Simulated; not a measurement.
In the unnamed program at the PBEsol level (PAW), LiNbO₃ in the trigonal phase (R3c; Li on 6a, Nb on 6a, O on 18b) relaxes to a = 5.134 Å, c = 13.827 Å. Against the elements it lies at -2585 meV/atom, with no fitted shifts.

It is gapped at this level: 3.51 eV (indirect). The screened hybrid HSE06 puts the gap at 4.99 eV. Gap from PBEsol with spin–orbit coupling: 3.47 eV. Electrons at the band edge weigh 0.81, 1.8, 2.1 mₑ (principal values).

The bulk modulus is 108 GPa. The relaxed-ion elastic constants in GPa are C11 = 198, C12 = 59.9, C13 = 68.5, C14 = 9.6, C33 = 233, C44 = 58.1. The elastic constants imply a Debye temperature near 563 K. Perturbation theory gives ε∞ = 5.50 (xx = yy), 5.31 (zz). Born charges are Li +1.15, Nb +7.07, O -2.74 e.

The PBEsol relaxation kept the symmetry of its start. The run is not spin-polarised. The references are the lowest solids computed at this level, not always the standard phases (solids in place of the gases). Scalar-relativistic: spin–orbit coupling is off unless named, which matters more the heavier the elements.

Potentials: the earlier of the program's two PAW sets. The files were generated under PBE; for other functionals the program regenerates the frozen cores, and for LDA and PBEsol the local potential too.
